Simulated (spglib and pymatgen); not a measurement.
**ZrO$_{2}$ in Pca2₁**

Space group Pca2₁ (No. 29); a = 5.2834 Å, b = 5.0747 Å, c = 5.1011 Å, α = 90.00°, β = 90.00°, γ = 90.00°

| atom | site | symmetry | x | y | z |
|---|---|---|---|---|---|
| Zr | 4a | 1 | 0.4697 | 0.7335 | 0.2491 |
| O | 4a | 1 | 0.2701 | 0.4633 | 0.0008 |
| O | 4a | 1 | 0.6350 | 0.0674 | 0.1061 |

The cell is strained by -2 % along [001]; perpendicular directions and fractional coordinates are kept.

Task: Which space group has the crystal after this change?

Result: Orthorhombic, point group mm2 (order 4, from 4), Pearson symbol oP12. Sites in one of the equivalent settings:

Space group Pca2₁ (No. 29); a = 5.283 Å, b = 5.075 Å, c = 4.999 Å, α = 90.00°, β = 90.00°, γ = 90.00°

| atom | site | symmetry | x | y | z |
|---|---|---|---|---|---|
| Zr | 4a | 1 | 0.4697 | 0.7335 | 0.2491 |
| O | 4a | 1 | 0.2701 | 0.4633 | 0.0008 |
| O | 4a | 1 | 0.6350 | 0.0674 | 0.1061 |

Structure: Materials Project mp-556605, relaxed with DFT. (spglib and pymatgen; tolerance 0.01 Å.)
